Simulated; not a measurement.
## Energy landscape of GaC

5 relaxations of GaC ended in 4 distinct structures. Method: PBE (plane waves to 420 eV, PAW, scalar-relativistic).

| # | space group | Pearson | type | E − E(lowest) (eV/atom) | V (Å³/atom) | coordination | runs ending here |
|---|---|---|---|---|---|---|---|
| 1 | F-43m | cF8 | zinc blende type | 0.00 | 12.93 | C 4 (tetrahedral), Ga 4 (tetrahedral) | 2 |
| 2 | P6₃mc | hP8 | – | 0.01 | 12.93 | – | 1 |
| 3 | P6₃mc | hP4 | wurtzite type | 0.02 | 12.91 | Ga 4 (tetrahedral), C 4 (tetrahedral) | 1 |
| 4 | Fm-3m | cF8 | rock salt type | 0.24 | 10.62 | C 6 (octahedral), Ga 6 (octahedral) | 1 |

Coordination numbers (neighbours up to the widest gap in distance over summed covalent radii, below 1.35; n+m marks a second, longer set; metal–metal contacts left out). All are gapless at this level. F-43m, cF8, zinc blende type is the lowest of the structures calculated here.

```cif
data_C4Ga4
_chemical_formula_sum 'C4 Ga4'
_space_group_name_H-M_alt 'F-43m'
_space_group_IT_number 216
_space_group_name_Hall 'F -4 2 3'
_cell_length_a 4.69366
_cell_length_b 4.69366
_cell_length_c 4.69366
_cell_angle_alpha 90.000
_cell_angle_beta 90.000
_cell_angle_gamma 90.000
loop_
_atom_site_label
_atom_site_type_symbol
_atom_site_symmetry_multiplicity
_atom_site_Wyckoff_symbol
_atom_site_fract_x
_atom_site_fract_y
_atom_site_fract_z
_atom_site_occupancy
C1 C 4 d 0.75000 0.75000 0.75000 1
Ga1 Ga 4 a 0.00000 0.00000 0.00000 1
```
(The calculation used a cell of 2 atoms; values per cell refer to that cell.)

Each run could gain symmetry but not lose that of its start, so entries can be saddle points. All of these are generated cells (placed on structure types, drawn at random, substituted or restacked) that were not matched to a known phase here. The real structure of this composition may not be among these, and whether this composition forms is not checked here. Energies are at zero temperature and pressure, without zero-point motion. No spin polarisation in the result.
